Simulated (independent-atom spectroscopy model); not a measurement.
## X-ray reflectivity of ZrO₂ / WO₃ / Cu / Al₂O₃

Calculated: specular X-ray reflectivity by Parratt recursion with Névot-Croce roughness and Henke factors; no beam divergence or background; θ is the grazing angle of incidence, not 2θ. Photon energy 6930.3 eV; layers from the top.

```
layer  density (g/cm³)  thickness (nm)  roughness of its top (nm)
 ZrO₂             4.83            5.89                        0.5
  WO₃             6.89            2.21                       0.54
   Cu             8.82            12.8                       0.56
Al₂O₃             3.95       substrate                       0.99
```

```
θ (°)  log₁₀ R
  0.1    -0.01
 0.15    -0.02
  0.2    -0.03
 0.25    -0.04
  0.3    -0.06
 0.35    -0.08
  0.4    -0.15
 0.45    -0.35
  0.5    -1.02
 0.55    -1.32
  0.6    -1.91
 0.65    -2.51
  0.7    -1.78
 0.75    -1.76
  0.8    -2.16
 0.85    -3.06
  0.9    -2.92
 0.95    -2.69
    1    -2.97
 1.05    -3.99
  1.1    -3.57
 1.15    -3.12
  1.2    -3.13
 1.25    -3.44
  1.3    -3.81
 1.35    -3.72
  1.4    -3.65
 1.45    -3.86
  1.5    -4.46
 1.55    -5.02
  1.6    -4.43
 1.65    -4.27
  1.7    -4.34
 1.75    -4.36
  1.8    -4.24
 1.85    -4.17
  1.9    -4.22
 1.95    -4.37
    2    -4.60
 2.05    -4.82
  2.1    -5.03
 2.15    -5.35
  2.2    -5.89
 2.25    -6.13
  2.3    -5.66
 2.35    -5.41
  2.4    -5.31
 2.45    -5.28
  2.5    -5.27
 2.55    -5.30
```

The reflectivity stays below one half from 0.45° on. Away from its ends the grid shows 7 minima deeper than 0.02 in log₁₀ R, and log₁₀ R is -5.3 at 2.55°.
